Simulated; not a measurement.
NbGa₃:
```xyz
4
Lattice="-1.9124 1.9124 4.4007 1.9124 -1.9124 4.4007 1.9124 1.9124 -4.4007" Properties=species:S:1:pos:R:3 pbc="T T T"
Nb     0.0000     0.0000     0.0000
Ga     0.0000     0.0000     4.4007
Ga     0.0000     1.9124     2.2003
Ga     1.9124     0.0000     2.2003
```

This is the PBE-relaxed structure.

**Question.** All from DFT-PBE with PAW potentials, unless another level is named. Predict the density of states at the Fermi level.

**Answer.** 0.18 states/eV per atom (mean over ±0.08 eV).

**Question.** Predict the formation energy from the elements (no fitted shifts).

**Answer.** -0.30 eV/atom.

Space group I4/mmm. The workflow started from a Materials Project entry (that database holds measured and hypothetical structures alike); the Crystallography Open Database files this formula in space group No. 139, but the cells were not matched. Whether it is the stable phase at ambient conditions was not checked. The PBE relaxation kept the symmetry of its start; its stability against distortions is not shown here. The run is not spin-polarised. The references are the lowest solids computed at this level, not always the standard phases. Scalar-relativistic: spin–orbit coupling is off unless named, which matters more the heavier the elements.

Potentials: the later of the program's two PAW sets.
